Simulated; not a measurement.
K₂PdBr₄:
```
CELL_PARAMETERS angstrom
      7.34303     0.00000     0.00000
      0.00000     7.34303     0.00000
      0.00000     0.00000     4.29339
ATOMIC_POSITIONS crystal
  K  0.00000 0.50000 0.50000
  K  0.50000 0.00000 0.50000
  Pd 0.00000 0.00000 0.00000
  Br 0.76578 0.76578 0.00000
  Br 0.23422 0.23422 0.00000
  Br 0.23422 0.76578 0.00000
  Br 0.76578 0.23422 0.00000
```

Tensor components refer to the Cartesian frame of this cell.

Task: Give the high-frequency dielectric tensor and the Born effective charge tensors of the independent atoms from DFPT, DFT-PBEsol with PAW potentials.

Result: 
ε∞:
```
3.47  0.00  0.00
0.00  3.47  0.00
0.00  0.00  2.63
```
Z* of atom 1 (K), rows: field, columns: displacement, in e:
```
0.62  0.00  0.00
0.00  1.64  0.00
0.00  0.00  1.29
```
Z* of atom 3 (Pd), rows: field, columns: displacement, in e:
```
 0.72   0.00   0.00
 0.00   0.72   0.00
 0.00   0.00  -0.16
```
Z* of atom 4 (Br), rows: field, columns: displacement, in e:
```
-0.74  -0.35   0.00
-0.35  -0.74   0.00
 0.00   0.00  -0.61
```

Static charges for comparison (Bader): K1 +0.83, Pd3 +0.34, Br4 -0.50 e. Born charges measure polarisation by displacement and can exceed these by far.

Space group P4/mmm. The first step of the workflow began from a Materials Project structure, measured or hypothetical; the Crystallography Open Database files this formula in space group No. 123, but the cells were not matched. Its standing as an ambient phase is unchecked. The PBEsol relaxation kept the symmetry of its start; its stability against distortions is not shown here. The run is not spin-polarised. Spin–orbit coupling is left out wherever it is not named.

Potentials: the later of the program's two PAW sets.
